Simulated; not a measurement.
AlCuGeSe₄:
```yaml
crystal:
  lattice:
    - [-2.72851, 2.72851, 5.32214]
    - [2.72851, -2.72851, 5.32214]
    - [2.72851, 2.72851, -5.32214]
  atoms:
    - { symbol: Al, position: [0.75000, 0.25000, 0.50000] }
    - { symbol: Cu, position: [0.00000, 0.00000, 0.00000] }
    - { symbol: Ge, position: [0.50000, 0.50000, 0.00000] }
    - { symbol: Se, position: [0.13497, 0.09882, 0.50045] }
    - { symbol: Se, position: [0.90118, 0.40163, 0.03615] }
    - { symbol: Se, position: [0.59837, 0.63452, 0.49955] }
    - { symbol: Se, position: [0.36548, 0.86503, 0.96385] }
```

Cartesian axes are those of the cell as given.

Question: Give the high-frequency dielectric tensor and the Born effective charge tensors of the independent atoms from DFPT, the unnamed program at the PBEsol level (PAW).

Answer: 
ε∞:
```
10.6  0.00  0.00
0.00  10.6  0.00
0.00  0.00  10.0
```
Z* of atom 1 (Al), rows: field, columns: displacement, in e:
```
 2.35   0.62   0.00
-0.62   2.35   0.00
 0.00   0.00   2.99
```
Z* of atom 2 (Cu), rows: field, columns: displacement, in e:
```
 0.58  -0.02   0.00
 0.02   0.58   0.00
 0.00   0.00   0.70
```
Z* of atom 3 (Ge), rows: field, columns: displacement, in e:
```
 2.73  -0.46   0.00
 0.46   2.73   0.00
 0.00   0.00   2.79
```
Z* of atom 4 (Se), rows: field, columns: displacement, in e:
```
-1.07  -0.25   0.10
-0.18  -1.76  -0.67
 0.47  -0.49  -1.62
```

Space group I-4. The workflow started from a Materials Project entry (that database holds measured and hypothetical structures alike); the Crystallography Open Database copy checked does not list it. Its standing as an ambient phase is unchecked. The cell was relaxed with PBEsol under the symmetry of its start; whether a distortion lowers the energy is not shown. The run is not spin-polarised. Scalar-relativistic: spin–orbit coupling is off unless named, which matters more the heavier the elements.

Potentials: the later of the program's two PAW sets.
